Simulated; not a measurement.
**NiTe2 as a free-standing sheet: computed properties**

NiTe₂:
```yaml
crystal:
  lattice:
    - [5.84337, 0.00000, 0.00000]
    - [0.00000, 6.19438, 0.00000]
    - [0.00000, 0.00000, 29.00000]
  atoms:
    - { symbol: Ni, position: [0.00000, 0.00000, 0.50000] }
    - { symbol: Ni, position: [0.50000, 0.50000, 0.50000] }
    - { symbol: Te, position: [0.12684, 0.35825, 0.47246] }
    - { symbol: Te, position: [0.87316, 0.64175, 0.52754] }
    - { symbol: Te, position: [0.37316, 0.85825, 0.47246] }
    - { symbol: Te, position: [0.62684, 0.14175, 0.52754] }
```
The layer is periodic in x and y and isolated along z.

Method: plane-wave PAW r²SCAN+D4. Lattice and atoms are relaxed at this level; other levels are named.

**Structure**

```
Quantity                                                 Result
-------------------------------------  ------------------------
In-plane lattice                       a = 5.843 Å, b = 6.194 Å
Distance between the outermost nuclei                    1.60 Å
```

**Electronic structure**

```
Item                                                                                                                                   Result
---------------------------------------------------------------------------------------  ----------------------------------------------------
Band gap                                                                                                                   1.16 eV (indirect)
Valence-band maximum                                                                     off the standard path, at k = (0.302, -0.125, 0.000)
Conduction-band minimum                                                                   off the standard path, at k = (0.031, 0.208, 0.000)
Ionisation potential (Kohn–Sham)                                                                                                      5.11 eV
Electron affinity (Kohn–Sham)                                                                                                         3.95 eV
Hole effective mass, in the valley off the standard path, at k = (0.302, -0.125, 0.000)                        0.92 along x, 1.0 along y (mₑ)
Gap with spin–orbit coupling                                                                                                          1.13 eV
```

**Charges**

```
Property                      Value
-------------  --------------------
Bader charges  Ni +0.09, Te -0.05 e
```

Space group P2_1/c (puckered pentagonal (PdSe2)-type). The layer was typed in or built on a layer type; whether it exists free-standing was not checked. The cell was relaxed with r²SCAN+D4 under the symmetry of its start; its stability against distortions is not shown here. The run is not spin-polarised. Spin–orbit coupling is left out wherever it is not named. The x and y axes are not the principal axes of the hole mass: the hole is markedly lighter along one diagonal between them and heavier along the other.

Potentials: the later of the program's two PAW sets.
